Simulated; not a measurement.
The relaxed structure here is a generated cell of GaAs: the first start was made by placing the elements on the sites of a structure type, and the end was not matched to a known phase here, so it may be hypothetical. Known forms of GaAs include space group No. 216.

The end point of a relaxation of GaAs. Space group I4mm (No. 107). Level of theory: PBE (plane waves to 420 eV, PAW, scalar-relativistic).

Space group I4mm (No. 107); a = 3.612 Å, b = 3.612 Å, c = 6.455 Å, α = 90.00°, β = 90.00°, γ = 90.00°

| atom | site | symmetry | x | y | z |
|---|---|---|---|---|---|
| Ga | 2a | 4mm | 0.0000 | 0.0000 | 0.7779 |
| As | 2a | 4mm | 0.0000 | 0.0000 | 0.3888 |
(The calculation used a cell of 2 atoms; values per cell refer to that cell.)

- Volume per atom = 21.05 Å³
- Band gap = zero (metallic)
- Density of states at the Fermi level = about 0.42 states/eV/atom (0.05 eV Fermi–Dirac broadening, 18×18×18 k-mesh)
- Shortest distances = As–Ga 2.51 Å
- k-mesh = 18×18×18

No spin polarisation in the result.

The run could not lose the symmetry of its start: the end is stationary, and may be a saddle point rather than a minimum.

It was reached from a disturbed copy of a P-6m2 (No. 187) cell (AFLOW prototype AB_hP2_187_d_a (B_h, as in WC)), against which it lies -0.14 eV/atom.
